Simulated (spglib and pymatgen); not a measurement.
A powder of ZnS is trigonal.

Simulated powder pattern, Ag Kα, λ = 0.560885 Å (kinematic, ideal powder, no thermal factors, no anomalous dispersion; the 18 strongest lines at most, above 1 %, up to 2θ = 30°):

```csv
2θ (°),I/Imax (%)
9.85,14
10.10,45
10.33,57
10.51,100
11.71,22
16.22,16
16.95,79
17.28,52
19.49,24
19.89,56
19.99,17
24.30,18
25.94,9.6
26.32,14
26.61,8.7
29.10,9.6
29.58,13
29.78,18
```

Q: What lattice and cell parameters give these lines?

A: Centring P, a = b = 3.805 Å, c = 24.916 Å, α = β = 90.00°, γ = 120.00°. Lines: 9.85° (0 1 -1 1)+(1 0 -1 1), 10.10° (0 1 -1 2)+(1 0 -1 2), 10.33° (0008), 10.51° (0 1 -1 3)+(1 0 -1 3), 11.71° (1 0 -1 5)+(0 1 -1 5), 16.22° (0 1 -1 10)+(1 0 -1 10), 16.95° (1 1 -2 0), 17.28° (0 1 -1 11)+(1 0 -1 11), 19.49° (1 0 -1 13)+(0 1 -1 13), 19.89° (1 1 -2 8), 19.99° (2 0 -2 3)+(0 2 -2 3), 24.30° (2 0 -2 11)+(0 2 -2 11), 25.94° (0 2 -2 13)+(2 0 -2 13), 26.32° (1 2 -3 3)+(2 1 -3 3), 26.61° (0 1 -1 19)+(1 0 -1 19), 29.10° (1 0 -1 21)+(0 1 -1 21), 29.58° (3 0 -3 0), 29.78° (1 2 -3 11)+(2 1 -3 11). The structure behind the pattern has space group P3m1 (No. 156); the lines alone need not fix it.

The structure is the DFT-relaxed one (GGA, GGA+U or r2SCAN) of Materials Project entry mp-556395. Analysis: spglib and pymatgen, 0.01 Å.
